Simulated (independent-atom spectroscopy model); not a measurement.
Simulated without chemical shifts from Dirac-Slater cross sections, dipole angular factors and TPP-2M paths; analyser transmission is flat. The TPP-2M gap parameter is set to 0, which shortens the paths if the solid is an insulator. Listed are full shells bound by more than 14 eV, with kinetic energy above 150 eV and area above 1 % of the strongest (a doublet is listed only if both partners pass the cuts on binding and kinetic energy, and then whole if its stronger partner passes 1 %); Auger lines and the 2s levels of N, O and F are left out, and shallow levels are bands in real solids. Conditions: photon energy 1486.7 eV, 60° between source and analyser; density 6.356 g/cm³.

**Question.** Every element of the compound shows at least one peak. Which elements are present, and in what ratio?

```tsv
binding energy (eV)	relative intensity
16.8	3.1
19.3	1.5
34.3	1.6
66.2	18.7
68.0	9.7
99.2	6.6
99.8	3.4
102.5	24.0
105.3	16.6
110.8	11.6
149.7	12.1
196.0	17.5
205.8	8.4
274.7	7.0
836.0	96.7
852.7	100.0
853.0	65.5
870.0	50.7
1008.6	31.3
1128.0	29.4
1209.0	11.3
```

In this model the signal per atom, relative to the largest, is 1.00 for the peak at 836.0, 0.517 for the peak at 852.7, 0.0628 for the peak at 149.7.

**Answer.** LaSi₂Ni₂. Assignments: 16.8 La 5p3/2, 19.3 La 5p1/2, 34.3 La 5s, 66.2 Ni 3p3/2, 68.0 Ni 3p1/2, 99.2 Si 2p3/2, 99.8 Si 2p1/2, 102.5 La 4d5/2, 105.3 La 4d3/2, 110.8 Ni 3s, 149.7 Si 2s, 196.0 La 4p3/2, 205.8 La 4p1/2, 274.7 La 4s, 836.0 La 3d5/2, 852.7 Ni 2p3/2, 853.0 La 3d3/2, 870.0 Ni 2p1/2, 1008.6 Ni 2s, 1128.0 La 3p3/2, 1209.0 La 3p1/2. Intensity over signal per atom gives La 96.7/1.00 ≈ 97, Ni 100.0/0.517 ≈ 190, Si 12.1/0.0628 ≈ 190, in the ratio 1 : 2 : 2.
